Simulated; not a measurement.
AlN:
```cif
data_AlN
_chemical_formula_sum 'Al1 N1'
_space_group_name_H-M_alt 'P 1'
_space_group_IT_number 1
_cell_length_a 2.86043
_cell_length_b 2.86043
_cell_length_c 2.86043
_cell_angle_alpha 60.000
_cell_angle_beta 60.000
_cell_angle_gamma 60.000
loop_
_space_group_symop_operation_xyz
  'x, y, z'
loop_
_atom_site_label
_atom_site_type_symbol
_atom_site_fract_x
_atom_site_fract_y
_atom_site_fract_z
_atom_site_occupancy
Al1 Al 0.50000 0.50000 0.50000 1
N1 N 0.00000 0.00000 0.00000 1
```

Relaxed with PBEsol.

**Question.** Give the optical modes at the zone centre with their infrared activity from DFPT, DFT-PBEsol with PAW potentials.

**Answer.** Transverse frequencies, without the LO–TO term; a row sums one degenerate level.

| ω (cm⁻¹) | degeneracy | IR ((D/Å)²/amu) | activity | symmetry |
|---|---|---|---|---|
| 463 | 3 | 66.19 | IR | T1u |

**Question.** How high does the top mode go among those that the LO–TO term moves?

**Answer.** 874 cm⁻¹ for q along x.

Space group Fm-3m (rock salt). This is a known high-pressure phase of the composition, computed here at zero pressure and temperature. The PBEsol relaxation kept the symmetry of its start; phonons on a q-mesh show no instability. The volume moved by -16 % from the start of the relaxation.

Potentials: the later of the program's two PAW sets.
